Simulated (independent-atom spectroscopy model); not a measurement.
## X-ray reflectivity of GaP / Ru / SiO₂

Model calculation of the specular X-ray reflectivity by Parratt recursion with Névot-Croce roughness and Henke factors; no beam divergence or background; θ is the grazing angle of incidence, not 2θ. Photon energy 8047.8 eV; layers from the top.

```
layer  density (g/cm³)  thickness (nm)  roughness of its top (nm)
  GaP              3.7            22.9                       0.14
   Ru            11.51             4.4                       0.71
 SiO₂              2.2       substrate                       0.52
```

| θ (°) | log₁₀ R |
| --- | --- |
| 0.09 | -0.01 |
| 0.13 | -0.01 |
| 0.17 | -0.02 |
| 0.21 | -0.03 |
| 0.25 | -0.06 |
| 0.29 | -0.29 |
| 0.33 | -0.39 |
| 0.37 | -0.35 |
| 0.41 | -0.72 |
| 0.45 | -0.72 |
| 0.49 | -0.66 |
| 0.53 | -0.91 |
| 0.57 | -1.23 |
| 0.61 | -1.14 |
| 0.65 | -1.19 |
| 0.69 | -1.53 |
| 0.73 | -1.87 |
| 0.77 | -1.75 |
| 0.81 | -1.82 |
| 0.85 | -2.27 |
| 0.89 | -2.86 |
| 0.93 | -2.56 |
| 0.97 | -2.62 |
| 1.01 | -3.34 |
| 1.05 | -4.11 |
| 1.09 | -3.31 |
| 1.13 | -3.68 |
| 1.17 | -4.42 |
| 1.21 | -3.30 |
| 1.25 | -3.19 |
| 1.29 | -3.70 |
| 1.33 | -3.97 |
| 1.37 | -3.27 |
| 1.41 | -3.19 |
| 1.45 | -3.59 |
| 1.49 | -4.13 |
| 1.53 | -3.52 |
| 1.57 | -3.39 |
| 1.61 | -3.73 |
| 1.65 | -4.67 |
| 1.69 | -3.96 |
| 1.73 | -3.73 |
| 1.77 | -4.04 |
| 1.81 | -5.62 |
| 1.85 | -4.46 |
| 1.89 | -4.14 |
| 1.93 | -4.45 |
| 1.97 | -5.63 |
| 2.01 | -4.66 |
| 2.05 | -4.45 |
| 2.09 | -4.86 |
| 2.13 | -5.48 |
| 2.17 | -4.68 |
| 2.21 | -4.58 |
| 2.25 | -5.07 |
| 2.29 | -5.67 |
| 2.33 | -4.79 |
| 2.37 | -4.68 |
| 2.41 | -5.13 |
| 2.45 | -5.92 |

The reflectivity stays below one half from 0.33° on. Away from its ends the grid shows 14 minima deeper than 0.02 in log₁₀ R, and log₁₀ R is -5.9 at 2.45°.
